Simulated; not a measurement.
The relaxed structure here is a generated cell of V: the first start was made by placing the elements on the sites of a structure type, and the end was not matched to a known phase here, so it may be hypothetical. Known forms of V include space group No. 229.

One stationary structure of V. Space group I4₁/amd (No. 141), AFLOW prototype A_tI4_141_a (A5, as in Sn). Level of theory: PBE (plane waves to 420 eV, PAW, scalar-relativistic).

Space group I4₁/amd, origin choice 1 (No. 141); a = 4.6556 Å, b = 4.6556 Å, c = 2.5837 Å, α = 90.00°, β = 90.00°, γ = 90.00°

```tsv
atom	site	symmetry	x	y	z
V	4a	-4m2	0.0000	0.0000	0.0000
```
(The calculation used a cell of 2 atoms; values per cell refer to that cell.)

| Property | Result |
|---|---|
| Volume per atom | 14.00 Å³ |
| Band gap | no gap (metallic) |
| Density of states at the Fermi level | about 1.2 states/eV/atom (0.05 eV Fermi–Dirac broadening, 20×20×20 k-mesh) |
| Magnetic moment | zero (the starting moments vanished) |
| Shortest distances | V–V 2.42 Å |
| k-mesh | 20×20×20 |

Band energies at high-symmetry points (eV from the Fermi level; labels of this space group; no spin-orbit coupling), from −5 eV up to 0.9 eV:

```json
[
 {"point": "Γ", "energies": "-3.68 -1.87 -1.35 -0.69"},
 {"point": "X", "energies": "-3.61 -3.61 -1.30 -1.30 -0.21 -0.21"},
 {"point": "M", "energies": "-2.74 -2.74 -0.72 -0.72 0.09 0.09"},
 {"point": "Z", "energies": "-2.28 -2.28 -1.40 -1.02 -0.01 0.24"},
 {"point": "Z0", "energies": "-2.28 -2.28 -1.40 -1.02 -0.01 0.24"},
 {"point": "P", "energies": "-2.68 -2.68 -2.11 -2.11 0.47 0.47"},
 {"point": "N", "energies": "-3.06 -2.92 -1.72 -0.98 0.53 0.61 0.76"}
]
```

No spin polarisation in the result: the starting moments vanished.

The run could not lower the symmetry of its start; a shaken copy of this end point relaxes with PBE to Im-3m (No. 229), 0.47 eV/atom lower.
